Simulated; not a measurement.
A starting guess for Na:

```xyz
1
Lattice="-2.1150 2.1150 2.1150 2.1150 -2.1150 2.1150 2.1150 2.1150 -2.1150" Properties=species:S:1:pos:R:3 pbc="T T T"
Na     0.0000     0.0000     0.0000
```

### Question
What pressure does plane-wave PAW PBE find here?

### Answer
-0.2 GPa.

### Question
Cell and atoms are relaxed under the start's symmetry. What changes?

### Answer
The volume shrinks by 2.6 % and the energy changes by -1 meV/atom; space group Im-3m. Structure at the end of this first relaxation, on a coarse k-mesh:
```xyz
1
Lattice="-2.0968 2.0968 2.0968 2.0968 -2.0968 2.0968 2.0968 2.0968 -2.0968" Properties=species:S:1:pos:R:3 pbc="T T T"
Na     0.0000     0.0000     0.0000
```

The PBE relaxation kept the symmetry of its start.

Potentials: the later of the program's two PAW sets.
